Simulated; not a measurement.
**Equation of state of ThS**

Space group Fm-3m (No. 225). a = 5.723 Å, b = 5.723 Å, c = 5.723 Å, α = 90.00°, β = 90.00°, γ = 90.00°
```
atom  site  symmetry       x       y       z
  Th    4b      m-3m  0.5000  0.0000  0.0000
   S    4a      m-3m  0.0000  0.0000  0.0000
```

The runs use the primitive cell with vectors (0.000, 2.861, 2.861), (2.861, 0.000, 2.861), (2.861, 2.861, 0.000) Å, to which the k mesh refers.

The cell is the one relaxed in the Materials Project (mp-503), not relaxed further here; entries there can be hypothetical.

Spin–orbit coupling is left out, though it moves levels of the heavy atoms by tenths of an eV or more.

Levels of theory: DFT, LDA, all-electron LAPW, scalar-relativistic; DFT, LDA, PAW with the program's default frozen-core files, scalar-relativistic.

For LAPW: a Γ-centred 10×10×10 k mesh, Fermi–Dirac smearing of 0.05 eV, basis error target 0.25 meV/atom, no spin polarisation. PAW takes a cutoff of 420 eV at this cell (files made with PBE, cores remade for this functional). The runs share mesh, smearing and spin set-up. Plane-wave (PAW) pressures include the program's estimate of the Pulay term.

The cell above is scaled evenly, with fractional coordinates and shape held.

```csv
V/V(cell),V (Å³/atom),"P, LAPW (GPa)","P, PAW (GPa)","free energy over the lowest listed, PAW (meV/atom)"
0.9405,22.032,1.56,1.49,0.0
0.9700,22.723,-2.57,-2.64,2.7
1.0000,23.426,-6.11,-6.17,22.3
1.0300,24.129,?,?,?
1.0600,24.832,-11.56,-11.62,101.8
```

Question: Fill in the row V/V(cell) = 1.0300.

Answer: P, LAPW (GPa) = -9.08, P, PAW (GPa) = -9.14, free energy over the lowest listed, PAW (meV/atom) = 56.1.

Question: What do Birch–Murnaghan fits to the pressures give?

Answer: LAPW: V0 = 22.28 Å³/atom, B0 = 136 GPa, B0′ = 4.6; PAW: V0 = 22.27 Å³/atom, B0 = 137 GPa, B0′ = 4.6.

PAW's V0 lies -0.05 % from the all-electron value and its B0 0.2 %. Symmetry fixes shape and coordinates here, so this is the relaxed modulus.

Time and hardware: 10 timed runs behind this (inputs of 2 atoms) took 3.6 to 19 s of wall time each (median 10 s), on one thread (processor not recorded). The program was a development build.
